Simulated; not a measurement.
Energy landscape near a Ba₂N structure

Theory: DFT PBE, scalar-relativistic, plane waves, PAW.

Cutoff 420 eV; k points 12×12×12 on the computed 3-atom cell (Γ-centred); Gaussian smearing, width 0.10 eV; no spin polarisation.

Reference cell:

```
CELL_PARAMETERS angstrom
1.99540 1.15204 7.35967
-1.99540 1.15204 7.35967
0.00000 -2.30409 7.35967
ATOMIC_POSITIONS crystal
Ba 0.26690 0.26690 0.26690
Ba 0.73310 0.73310 0.73310
N 0.00000 0.00000 0.00000
```

Each variant moves atoms of this cell by the vectors given, if any (Å), and then applies a symmetric strain (tensor components, Cartesian axes). The reference cell isn't relaxed at this level. Energies are per atom at zero smearing, counted from the lowest variant. Pressure is positive in compression.

1. strain (xx yy zz yz xz xy, %) -1.56 -1.56 -7.56 0.00 0.00 0.00; moves: Ba1 (0.000, 0.000, 0.306); Ba2 (0.000, 0.000, -0.306)
2. strain (xx yy zz yz xz xy, %) 3.30 3.30 0.30 0.00 0.00 0.00; moves: Ba1 (0.000, 0.000, -0.004); Ba2 (0.000, 0.000, 0.076); N3 (0.000, 0.000, -0.071)
3. strain (xx yy zz yz xz xy, %) 0.39 0.39 -5.61 0.00 0.00 0.00; moves: Ba1 (0.000, 0.000, -0.073); Ba2 (0.000, 0.000, 0.073)

(1) Order the variants by energy, lowest first.

(2) Order them by pressure, highest first.


## Answers

(1) 2 (0.0 meV/atom), 3 (8.3 meV/atom), 1 (520.0 meV/atom).

(2) 1 (13.75 GPa), 3 (1.76 GPa), 2 (-1.31 GPa).

Timing: 3 timed runs behind this (PBE single point; inputs of 3 atoms) took 37 to 56 s of wall time each, on one thread (processor not recorded). Launch command: `dft run input.yaml --threads 1 --pin off --max-ram 1331MiB --backend cpu --events-out ev --progress --plain --runs-dir out`. The program was a development build.
